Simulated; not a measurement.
A: LaB₆ (CaB6 type, space group Pm-3m), a = 4.1299 Å, b = 4.1299 Å, c = 4.1299 Å, α = 90.00°, β = 90.00°, γ = 90.00°
B: BAs (zinc blende), a = 4.768 Å, b = 4.768 Å, c = 4.768 Å, α = 90.00°, β = 90.00°, γ = 90.00°
C: Ni (fcc, Cu type), a = 3.4628 Å, b = 3.4628 Å, c = 3.4628 Å, α = 90.00°, β = 90.00°, γ = 90.00°
D: hypothetical PbTe (zinc blende), a = 7.206 Å, b = 7.206 Å, c = 7.206 Å, α = 90.00°, β = 90.00°, γ = 90.00°

Scan: energy against volume (even scaling of the relaxed cell, symmetry kept). All come from one method, each on a k mesh of its own. All were relaxed with their symmetry unable to fall. LaB6 is run without spin polarisation. PbTe was placed on the zincblende prototype; in this space group it isn't among the measured cells at hand, so it is a hypothetical phase, unless it forms under other conditions; the measured ambient cells at hand have space group No. 225. Relaxed Ni ends ferromagnetic. Spin-orbit coupling is left out. Other magnetic orders were not checked, so this need not be the ground state. (This holds for the magnetic or f-shell members.)

**Question.** Rank these by bulk modulus (fitted) (highest first), as PBEsol (plane waves to 420 eV, PAW, scalar-relativistic) gives it.

**Answer.** C (229 GPa), A (180 GPa), B (140 GPa), D (27.3 GPa)

(A scan under strain: stresses follow from slopes of the energy per volume, elastic moduli from its curvatures.)
